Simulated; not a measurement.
Simulated powder pattern, Cu Kα, λ = 1.54184 Å (kinematic, ideal powder, no thermal factors, no anomalous dispersion; the 30 strongest lines at most, above 1 %, up to 2θ = 90°):

| 2θ (°) | d (Å) | I/Imax (%) |
|---|---|---|
| 32.11 | 2.787 | 43 |
| 34.20 | 2.622 | 36 |
| 36.51 | 2.461 | 100 |
| 47.62 | 1.910 | 21 |
| 57.25 | 1.609 | 30 |
| 62.75 | 1.481 | 31 |
| 67.17 | 1.394 | 4.4 |
| 68.41 | 1.371 | 27 |
| 69.83 | 1.347 | 15 |
| 72.05 | 1.311 | 2.8 |
| 77.58 | 1.231 | 4.5 |
| 81.07 | 1.186 | 3.0 |

The pattern belongs to a structure relaxed with PBE in a plane-wave PAW code.

Which of these materials gives this?
A. AlN, wurtzite
B. GaN, wurtzite
C. AlN, rock salt
D. SiC, wurtzite

B, GaN, wurtzite

Give the lattice parameters.

a = 3.218 Å, c = 5.243 Å.

Space group P6_3mc (wurtzite). The cell was relaxed with PBE under the symmetry of its start.

Potentials: the later of the program's two PAW sets.
